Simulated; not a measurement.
Input deck for the program, then the block of the output on the nuclei.

The start is a structure deposited in the COD.

```yaml
crystal:
  lattice:
    - [-4.8175, 4.8175, 3.2815]
    - [4.8175, -4.8175, 3.2815]
    - [4.8175, 4.8175, -3.2815]
  atoms:
    - { symbol: Rb, position: [0.5, 0.5, 0.0] }
    - { symbol: Sb, position: [0.0194, 0.298, 0.3174] }
    - { symbol: Sb, position: [0.298, 0.9806, 0.2786] }
    - { symbol: Sb, position: [0.9806, 0.702, 0.6826] }
    - { symbol: Sb, position: [0.702, 0.0194, 0.7214] }
    - { symbol: F, position: [0.0, 0.0, 0.0] }
    - { symbol: F, position: [0.597, 0.847, 0.444] }
    - { symbol: F, position: [0.847, 0.403, 0.25] }
    - { symbol: F, position: [0.403, 0.153, 0.556] }
    - { symbol: F, position: [0.153, 0.597, 0.75] }
    - { symbol: F, position: [0.444, 0.333, 0.305] }
    - { symbol: F, position: [0.333, 0.028, 0.889] }
    - { symbol: F, position: [0.028, 0.139, 0.695] }
    - { symbol: F, position: [0.139, 0.444, 0.111] }
    - { symbol: F, position: [0.556, 0.667, 0.695] }
    - { symbol: F, position: [0.667, 0.972, 0.111] }
    - { symbol: F, position: [0.972, 0.861, 0.305] }
    - { symbol: F, position: [0.861, 0.556, 0.889] }
kpoints:
  mp_grid: { grid: [4, 4, 4] }
scf:
  occupations: { method: fermi_dirac, width: 0.02 }
hamiltonian:
  xc: pbe
  pseudopotentials: { kind: paw }
output:
  forces: true
  stress: true
  populations: true
  efg:
    quadrupole_moments_barn: { Rb: 0.1335, Sb: -0.543 }
    contact_densities: true
  write_density: true
  write_potential: true
  elf: true
  volumetric_format: npy
relax:
  f_tol: 0.02
  max_steps: 60
```

```sh
dft run input.yaml --threads 1 --pin off --max-ram 3072MiB --backend cpu --events-out ev --progress --plain --runs-dir out
```

The run relaxes the ions first, and the block belongs to the relaxed positions.

Of the output, the block on the nuclei alone is shown; the set-up, the SCF iterations, energies, forces and stress are cut. One atom of each set with nearly equal values is shown.

```
--- PAW observables at the nuclei: V_zz in 10²¹ V/m², potentials from the cell's mean, atoms counted from 1 ---
  atom   1  Rb V_zz =    -2.191684   η = 0.0000   by run symmetry: allowed   C_q = -7.0748 MHz
            electrostatic potential = -5306.243680 V   contact ρ = 361967.981804 e/Å³
  atom   2  Sb V_zz =   -31.704484   η = 0.1550   by run symmetry: allowed   C_q = +416.2698 MHz
            electrostatic potential = -8402.889397 V   contact ρ = 1350185.754114 e/Å³
  atom   6  F  V_zz =    -7.581807   η = 0.0000   by run symmetry: allowed
            electrostatic potential = -737.780892 V   contact ρ = 3128.552088 e/Å³
  atom   7  F  V_zz =   +10.604795   η = 0.2274   by run symmetry: allowed
            electrostatic potential = -736.892049 V   contact ρ = 3129.017730 e/Å³
  atom  11  F  V_zz =   +11.690385   η = 0.2572   by run symmetry: allowed
            electrostatic potential = -736.670791 V   contact ρ = 3129.088495 e/Å³
```

The relaxation (7 steps) took 3.1 min of wall time (3.1 min of CPU time) and 0.76 GiB at its peak, on 1 thread of Arm Neoverse V2 (aarch64; 8 cores open to the job, memory cap 3.0 GiB, no GPU), a shared host with a load of 0.8 a core.

Without spin–orbit coupling (the program notes it for Rb and Sb) the gradients can shift by some per cent, and by up to a factor of two, as the program warns. With these PAW files V_zz is typically within 2 to 3 % of all-electron values, but misses above 10 % occur on Sb.
